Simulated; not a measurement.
ZrAl$_{3}$:
```cif
data_Al3Zr
_chemical_formula_sum 'Zr1 Al3'
_space_group_name_H-M_alt 'Pm-3m'
_space_group_IT_number 221
_space_group_name_Hall '-P 4 2 3'
_cell_length_a 4.07113
_cell_length_b 4.07113
_cell_length_c 4.07113
_cell_angle_alpha 90.000
_cell_angle_beta 90.000
_cell_angle_gamma 90.000
loop_
_atom_site_label
_atom_site_type_symbol
_atom_site_symmetry_multiplicity
_atom_site_Wyckoff_symbol
_atom_site_fract_x
_atom_site_fract_y
_atom_site_fract_z
_atom_site_occupancy
Zr1 Zr 1 a 0.00000 0.00000 0.00000 1
Al1 Al 3 c 0.00000 0.50000 0.50000 1
```

Relaxed with PBEsol.

Task: Decompose the optical modes at the zone centre into irreducible representations, and say which are infrared and Raman allowed.

Result: Point group m-3m: Γ_opt = 2T1u + T2u. Infrared: T1u. Raman: none.

Task: Assign frequencies (DFPT, plane-wave PAW PBEsol).

Result: T1u 216, T2u 281, T1u 329 cm⁻¹.

The first step of the workflow began from a Materials Project structure, measured or hypothetical; the Crystallography Open Database copy checked does not list it. COD files the formula under space group No. 139, so this cell is another polymorph or a model. With Zr and Al taken as one species the cell has the higher symmetry Fm-3m, so it may be an ordered model of a mixed-site phase. Whether it is the stable phase at ambient conditions was not checked. Symmetry was held in the PBEsol relaxation; of distortions, only those at the zone centre were tested. The run is not spin-polarised. As this level gives no gap, phonon frequencies hold no LO–TO term and depend on the k-mesh and smearing (Fermi–Dirac, 0.1 eV here).

Potentials: the later of the program's two PAW sets.
